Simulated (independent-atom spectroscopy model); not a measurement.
Model calculation of the angle-resolved photoelectron peak ratio of a uniform film on a substrate, with effective attenuation lengths from TPP-2M inelastic mean free paths (nominal band gaps) corrected for elastic scattering by the single-scattering albedo, Dirac-Hartree-Slater cross sections, magic-angle geometry in the dipole approximation. Angles are from the surface normal. Film Ru (11.36 g/cm³) on Al₂O₃ (3.95 g/cm³), photon energy 1486.7 eV, peaks Ru 3d5/2 (film) and O 1s (substrate).

Attenuation lengths: 1.32 nm for the film peak in the film, 1.08 nm for the substrate peak in the film and 2.06 nm in the substrate.

Q: The model is R = R∞·[1 − exp(−d/(L_f cos θ))]/exp(−d/(L_s cos θ)), with L_f and L_s the lengths of the film and substrate peaks in the film, and R∞ = 1.541 the ratio of the two bulk signals. How thick is the film?

```
emission angle (°)  film/substrate ratio
                 0                  1.42
                10                  1.45
                20                  1.55
                30                  1.75
                40                  2.13
                45                  2.42
                50                  2.85
                55                  3.49
```

A: d = 0.78 nm. At normal emission 1 − exp(−d/L_f) = 0.447 and exp(−d/L_s) = 0.486, which gives R ≈ 1.42.
